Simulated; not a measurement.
Formation energy of AcBi (rocksalt structure)

Level of theory: DFT, r²SCAN, scalar-relativistic, no spin polarisation; plane waves to 600 eV with PAW datasets, Γ-centred 8×8×8 mesh, 0.05 eV Gaussian smearing; PAW files: the program's generated set soft_2.

The structure was built from a prototype; whether the compound forms in it isn't claimed.

The structure is cubic, space group Fm-3m (No. 225). The conventional cell has a = 6.904 Å, b = 6.904 Å, c = 6.904 Å, α = 90.00°, β = 90.00°, γ = 90.00°. Ac (site symmetry m-3m) is surrounded by 6 Bi at 3.45 Å. Around Bi (site symmetry m-3m) lie 6 Ac at 3.45 Å. (Shells end 15 % past the nearest neighbour.)

The elements were computed in their standard states with the same datasets, cutoff and functional (metals past bismuth relaxed, though not below 94.5 % of their measured volumes, the rest of the way estimated from pressure and bulk modulus). Absolute energies hang on the potentials; compare differences alone.

Energy of the relaxed cell (2 atoms, smearing extrapolated to zero): -28456.370 eV. Elements, in eV/atom: Ac -16042.717, Bi -12411.058.

**Question.** What is the formation energy?

**Answer.** [-28456.370 − (1 × -16042.717 + 1 × -12411.058)] / 2 = -1.30 eV/atom, or -125 kJ per mole of atoms.

The value is for 0 K, without zero-point energy. A negative value shows stability against the elements alone, not against other compounds or structures.

Bader charges against formal ones: Ac +1.75 (+3), Bi −1.75 (−3). The cations give up 58 % of the formal charge; Bader charges stay under formal ones because the anions' density reaches into the cations' basins, the more so the higher the formal charge and the softer the anion.

Formal charges Ac³⁺, Bi³⁻ balance and leave closed shells on every ion, so a gap is expected, but the run's is only 0.04 eV, under the smearing width; semilocal functionals make gaps too small.

Spin–orbit coupling, which matters for such heavy elements, is left out. Spin–orbit coupling shifts the heavy anion's p levels by more than this gap and may close it.

Time and hardware: 6 of the runs behind this (r2SCAN single point; inputs of 2 atoms) needed 6.8 to 31 s of wall time each (median 8.6 s), on 2 threads (processor not recorded). The program was a development build.
